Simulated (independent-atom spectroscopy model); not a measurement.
Angle-resolved photoemission from 4.8 nm InSb on Si

Simulated: angle-resolved photoelectron peak ratio of a uniform film on a substrate, with effective attenuation lengths from TPP-2M inelastic mean free paths (nominal band gaps) corrected for elastic scattering by the single-scattering albedo, Dirac-Hartree-Slater cross sections, magic-angle geometry in the dipole approximation. Angles are from the surface normal. Film InSb (5.74 g/cm³) on Si (2.33 g/cm³), photon energy 5414.7 eV, peaks Sb 2p3/2 (film) and Si 1s (substrate).

Attenuation lengths: 2.45 nm for the film peak in the film, 6.02 nm for the substrate peak in the film and 6.42 nm in the substrate.

The ratio is R = R∞·[1 − exp(−d/(L_f cos θ))]/exp(−d/(L_s cos θ)), with L_f and L_s the first two lengths and R∞ = 0.7990 the ratio of the bulk signals, which holds the third.

```csv
emission angle (°),film/substrate ratio
0,1.52
10,1.55
20,1.64
30,1.80
40,2.09
45,2.31
50,2.63
55,3.10
```
